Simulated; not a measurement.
Al₃Ni₂:
```cif
data_Al3Ni2
_chemical_formula_sum 'Al3 Ni2'
_space_group_name_H-M_alt 'P-3m1'
_space_group_IT_number 164
_space_group_name_Hall '-P 3 2"'
_cell_length_a 4.04296
_cell_length_b 4.04296
_cell_length_c 4.90565
_cell_angle_alpha 90.000
_cell_angle_beta 90.000
_cell_angle_gamma 120.000
loop_
_atom_site_label
_atom_site_type_symbol
_atom_site_symmetry_multiplicity
_atom_site_Wyckoff_symbol
_atom_site_fract_x
_atom_site_fract_y
_atom_site_fract_z
_atom_site_occupancy
Al1 Al 1 a 0.00000 0.00000 0.00000 1
Al2 Al 2 d 0.66667 0.33333 0.35239 1
Ni1 Ni 2 d 0.33333 0.66667 0.14657 1
```

Relaxed with PBE.

Problem. Which orbitals make up the states near the Fermi level in PBE in a plane-wave PAW code?

Solution. Within 0.5 eV of the Fermi level: Al 3p 45 %, Ni 3d 40 %, Al 3s 6 %, outside the projected shells 6 %. Projections are on Löwdin-orthogonalised atomic valence shells; empty p or d shells of many metals are not among them.

Problem. Tabulate the density of states.

Solution. States/eV per cell of 5 atoms, in 0.25 eV bins, energy from the Fermi level.

```tsv
E (eV)	total	Ni 3d	Al 3p	Al 3s
-7.85	0.86	0.02	0.39	0.30
-7.60	0.93	0.02	0.43	0.32
-7.35	0.85	0.03	0.40	0.30
-7.10	0.88	0.03	0.41	0.32
-6.85	1.01	0.04	0.47	0.38
-6.60	1.16	0.06	0.52	0.44
-6.35	1.33	0.10	0.56	0.55
-6.10	1.38	0.12	0.54	0.59
-5.85	1.35	0.16	0.53	0.56
-5.60	1.36	0.21	0.55	0.52
-5.35	1.57	0.31	0.63	0.54
-5.10	1.78	0.44	0.70	0.54
-4.85	1.95	0.60	0.71	0.53
-4.60	2.29	0.87	0.74	0.57
-4.35	1.93	0.76	0.68	0.37
-4.10	2.05	0.87	0.75	0.30
-3.85	2.46	1.15	0.89	0.26
-3.60	4.20	2.43	1.28	0.28
-3.35	5.66	3.70	1.51	0.23
-3.10	5.10	3.70	1.09	0.15
-2.85	7.76	6.34	1.17	0.09
-2.60	5.64	4.78	0.68	0.07
-2.35	7.38	5.94	1.17	0.12
-2.10	9.91	8.25	1.40	0.08
-1.85	13.61	12.37	0.92	0.07
-1.60	10.24	9.16	0.75	0.05
-1.35	3.11	2.32	0.55	0.05
-1.10	3.93	2.55	1.03	0.12
-0.85	4.00	2.19	1.41	0.16
-0.60	2.46	1.17	0.98	0.13
-0.35	1.75	0.73	0.78	0.10
-0.10	1.36	0.53	0.62	0.08
0.15	1.30	0.52	0.59	0.08
0.40	1.20	0.44	0.56	0.08
0.65	1.09	0.37	0.54	0.08
0.90	1.03	0.31	0.54	0.08
1.15	1.09	0.30	0.60	0.08
1.40	1.46	0.40	0.78	0.15
1.65	1.25	0.30	0.67	0.15
1.90	1.01	0.21	0.51	0.14
2.15	1.27	0.27	0.41	0.36
2.40	1.95	0.39	0.56	0.57
2.65	2.22	0.40	0.71	0.61
2.90	2.54	0.40	0.91	0.60
3.15	2.43	0.35	0.92	0.53
3.40	2.58	0.34	1.02	0.54
3.65	2.43	0.28	1.00	0.49
3.90	1.88	0.20	0.81	0.36
4.15	1.92	0.18	0.85	0.37
4.40	2.18	0.19	0.95	0.42
4.65	2.17	0.16	0.90	0.42
```

The workflow started from a Materials Project entry (that database holds measured and hypothetical structures alike); the Crystallography Open Database copy checked does not list it. Its standing as an ambient phase is unchecked. The cell keeps a stress of up to 0.2 GPa. The PBE relaxation kept the symmetry of its start; of distortions, only those at the zone centre were tested. No spin polarisation was allowed.

Potentials: the later of the program's two PAW sets.
